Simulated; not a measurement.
Data:

YCuO2:
Space group R-3m, hexagonal axes (No. 166); a = b = 3.5327 Å, c = 16.9996 Å, α = β = 90.00°, γ = 120.00°

```json
[
 {"atom": "Y", "site": "3b", "symmetry": "-3m", "x": "0.0000", "y": "0.0000", "z": "0.5000"},
 {"atom": "Cu", "site": "3a", "symmetry": "-3m", "x": "0.0000", "y": "0.0000", "z": "0.0000"},
 {"atom": "O", "site": "6c", "symmetry": "3m", "x": "0.0000", "y": "0.0000", "z": "0.1064"}
]
```
(The calculation used a cell of 4 atoms; values per cell refer to that cell.)

This is the r²SCAN-relaxed structure.

Problem. All from r²SCAN (plane waves, PAW), unless another level is named. Give the smallest direct gap on the standard path.

Solution. 2.95 eV.

Problem. What about the HSE06 gap on the r²SCAN cell?

Solution. 3.91 eV.

Problem. And the weight of the valence-edge state by species (Voronoi cells)?

Solution. Cu 86 %, O 13 %.

The workflow started from a Materials Project entry (that database holds measured and hypothetical structures alike); the Crystallography Open Database copy checked does not list it. Whether it is the stable phase at ambient conditions was not checked. The r²SCAN relaxation kept the symmetry of its start; its stability against distortions is not shown here. No spin polarisation was allowed. No Hubbard U is applied. Scalar-relativistic: spin–orbit coupling is off unless named, which matters more the heavier the elements.

Potentials: the later of the program's two PAW sets.
